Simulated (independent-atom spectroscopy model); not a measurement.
Simulated: angle-resolved photoelectron peak ratio of a uniform film on a substrate, with effective attenuation lengths from TPP-2M inelastic mean free paths (nominal band gaps) corrected for elastic scattering by the single-scattering albedo, Dirac-Hartree-Slater cross sections, magic-angle geometry in the dipole approximation. Angles are from the surface normal. Film BN (1.92 g/cm³) on SiC (3.21 g/cm³), photon energy 9251.7 eV, peaks N 1s (film) and Si 1s (substrate).

Attenuation lengths: 17.3 nm for the film peak in the film, 14.8 nm for the substrate peak in the film and 11.2 nm in the substrate.

Question: The model is R = R∞·[1 − exp(−d/(L_f cos θ))]/exp(−d/(L_s cos θ)), with L_f and L_s the lengths of the film and substrate peaks in the film, and R∞ = 0.08248 the ratio of the two bulk signals. How thick is the film?

```
emission angle (°)  film/substrate ratio
                 0               0.00496
                10               0.00504
                20               0.00529
                30               0.00577
                40               0.00656
                45               0.00713
                50               0.00789
                55               0.00891
```

Answer: d = 1.0 nm. At normal emission 1 − exp(−d/L_f) = 0.0562 and exp(−d/L_s) = 0.935, which gives R ≈ 0.00496.
